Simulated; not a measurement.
Be₂C:
```yaml
crystal:
  lattice:
    - [0.00000, 2.13386, 2.13386]
    - [2.13386, 0.00000, 2.13386]
    - [2.13386, 2.13386, 0.00000]
  atoms:
    - { symbol: Be, position: [0.75000, 0.75000, 0.75000] }
    - { symbol: Be, position: [0.25000, 0.25000, 0.25000] }
    - { symbol: C, position: [0.00000, 0.00000, 0.00000] }
```

Relaxed with LDA. Special points in fractions of this cell's reciprocal vectors: Γ (0.000, 0.000, 0.000); X (0.500, 0.000, 0.500); U (0.625, 0.250, 0.625); K (0.375, 0.375, 0.750); L (0.500, 0.500, 0.500); W (0.500, 0.250, 0.750).

Problem. List the band energies nearest the valence-band maximum at these points for LDA (plane waves, PAW).

Solution. In eV from the valence-band maximum; about four levels below and three above (degenerate sets whole), none deeper than 8.9 eV; … stands for higher levels left out; points with the same levels are listed once.

```
k              below            above
-  -----------------  ---------------
Γ     0.00 0.00 0.00   4.11 4.11 4.11
X  -6.85 -4.92 -4.92      1.21 6.11 …
U  -7.08 -6.38 -4.16  3.43 8.62 11.82
L        -1.91 -1.91   5.02 5.02 7.58
W  -6.52 -6.02 -6.02      5.80 8.44 …
```

Space group Fm-3m (fluorite or antifluorite type). The cell was relaxed with LDA under the symmetry of its start.

Potentials: the earlier of the program's two PAW sets. The files were generated under PBE; for other functionals the program regenerates the frozen cores, and for LDA and PBEsol the local potential too.
